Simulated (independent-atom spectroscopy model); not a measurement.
Na₂Sm₂Ti₃O₁₀: X-ray fluorescence

Material: Na₂Sm₂Ti₃O₁₀, density 5.113 g/cm³ (from a DFT-relaxed cell). Calculated with the Sherman equation for a thick sample under monochromatic light: primary fluorescence only, ideal detector. Only a fixed set of main lines is modelled (Kα, Kβ; from Sc Lℓ, Lη, Lα, Lβ1-4,6,15, Lγ1-3; from Gd Mα and Mβ, which are rough), and Siegbahn partners within 80 eV are merged at their weighted mean. Lines under 1 keV or 0.3 % are left out.

Conditions: 59.54 keV photons, incidence 60°, take-off 40° from the surface.

| energy (keV) | assignment | relative intensity | depth (μm) |
| --- | --- | --- | --- |
| 5.633 | Sm Lα1,2 | 0.48 | 5.0 |
| 6.206 | Sm Lβ1 | 0.34 | 6.6 |
| 39.522 | Sm Kα2 | 54.3 | 160 |
| 40.118 | Sm Kα1 | 100.0 | 170 |
| 45.294 | Sm Kβ3 | 11.9 | 190 |
| 45.414 | Sm Kβ1 | 23.1 | 190 |
| 46.581 | Sm Kβ2 | 8.0 | 200 |

The depth is the 1/e sampling depth of each line in this geometry.

No peak is listed for Na, Ti, O: its lines are not excited, lie outside the range or fall under the cut.
